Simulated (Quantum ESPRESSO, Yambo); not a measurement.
## Levels of theory for the gap of MoSe₂ monolayer

A free-standing MoSe₂ monolayer (symmetry P-6m2, slab cell 16.3 Å high): one geometry, one set of PBE (stringent potentials; pw.x of Quantum ESPRESSO, ONCV potentials, without SOC) orbitals, self-energies from Yambo (6×6×1 Γ-centred k mesh, bands 20 to 122 and a 6 Ry block in the screening, 122 bands in G with the Bruneval-Gonze terminator, plasmon pole fitted at 27.2 eV, slab-truncated Coulomb interaction, stochastic integration of W near q = 0).

The layer was cut from Materials Project entry mp-1634 and relaxed with PBE+D3(BJ) in a cell 16.3 Å high, with the Coulomb interaction truncated along z.

```csv
level,gap K → K (eV),rough Yambo cost
PBE (Quantum ESPRESSO),1.55,–
exchange only (Hartree-Fock self-energy on PBE orbitals),6.17,about 1/6 (6 states)
"G0W0@PBE, plasmon pole",2.25,1 (6 states)
```

Bare exchange has no screening and gives the widest gap.

Costs are rough ratios of core time on shared machines.

Convergence of the G0W0 settings was not tested.

Spin-orbit splittings are left out.
